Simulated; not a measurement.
Task: Each is relaxed and computed with PBE in a plane-wave PAW code. Which is the only one with a gap?
A. GaP, rock salt
B. BP, Pm-3n (B on 6d, P on 6c)
C. InP, P6_422 (In on 3c, P on 3d)
D. LaB6, Pm-3m (La on 1a, B on 6f)

Result: B, BP, Pm-3n (B on 6d, P on 6c). BP: gap 0.63 eV (indirect); GaP: metal; InP: metal; LaB6: metal. Typed or built starts, not in the databases checked: BP, Pm-3n (B on 6d, P on 6c); GaP, rock salt; InP, P6_422 (In on 3c, P on 3d). Not the usual ambient phase: BP, Pm-3n (B on 6d, P on 6c); GaP, rock salt; InP, P6_422 (In on 3c, P on 3d). All cells were relaxed under the symmetry of their starts (and spin orders); stability against distortions was not tested throughout. Scalar-relativistic: spin–orbit coupling is off unless named, which matters more the heavier the elements.

Potentials: the earlier of the program's two PAW sets.
